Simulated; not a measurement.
Ga2OS2:
```
CELL_PARAMETERS angstrom
      3.40968     0.00000     0.00000
     -1.70484     2.95287     0.00000
      0.00000     0.00000    38.00000
ATOMIC_POSITIONS crystal
  O  0.33333 0.66667 0.42625
  Ga 0.66667 0.33333 0.43977
  S  0.66667 0.33333 0.49942
  Ga 0.00000 0.00000 0.54033
  S  0.33333 0.66667 0.57375
```
Free-standing layer in the xy plane with vacuum along z and no interaction between images.

In-plane strain on the PBE-relaxed layer, atoms relaxed; plane-wave PAW PBE. Strained cells keep their symmetry and size, so buckling under compression is not allowed; words on stability below refer to the unstrained layer. The layer is polar, so its two faces have different work functions; the table gives that of the upper face (S), which is the larger one.

```
strain x / y (%)  ΔE (meV/atom)  tension xx (N/m)  tension yy (N/m)  thickness (Å)  work function (eV)
----------------  -------------  ----------------  ----------------  -------------  ------------------
-4 / -4                    39.2             -8.55             -8.55           5.75                5.86
-2 / -2                     9.3             -3.87             -3.87           5.67                6.12
-1 / 0                      0.7             -1.18             -0.61           5.62                6.30
0 / 0                       0.0              0.00              0.00           5.61                6.35
1 / 0                       0.7              1.12              0.55           5.59                6.40
2 / 2                       8.2              3.12              3.12           5.53                6.53
4 / 4                      31.3              5.69              5.69           5.47                6.67
```

Space group P3m1 (polar In2Se3 (zinc-blende-like, planes O-Ga-S-Ga-S)-type). The layer was typed in or built on a layer type; whether it exists free-standing was not checked. The PBE relaxation kept the symmetry of its start; whether a distortion lowers the energy is not shown.

Potentials: the later of the program's two PAW sets.
